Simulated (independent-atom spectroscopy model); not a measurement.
## Microprobe k-ratios of Eu₂HfTiO₆

Material: Eu₂HfTiO₆, density 7.88 g/cm³ (from a DFT-relaxed cell). k-ratios are calculated against notional pure-element standards by Monte Carlo with 8000 tracks; absorption is included, secondary fluorescence is not, and H to Be give no line. Absorption of lines under 1 keV comes from tables that are poor there, so their k-ratios are uncertain by tens of per cent; lines near an edge of the matrix are ill-defined too.

Beam 15 keV at normal incidence, take-off angle 40°.

| line | mass share (%) | k-ratio | k / mass fraction | escaping fraction | mean depth (nm) |
| --- | --- | --- | --- | --- | --- |
| Eu Lα | 48.5 | 0.443 | 0.91 | 0.95 | 170 |
| Hf Lα | 28.5 | 0.242 | 0.85 | 0.96 | 140 |
| Ti Kα | 7.6 | 0.0799 | 1.04 | 0.91 | 190 |
| O Kα | 15.3 | 0.0764 | 0.50 | 0.25 | 240 |

Run: 0.57 s of CPU time on 1 thread of Intel(R) Xeon(R) Processor @ 2.60GHz (shared host), peak memory 0.87 GiB. The time includes the standards where they had not yet been cached.
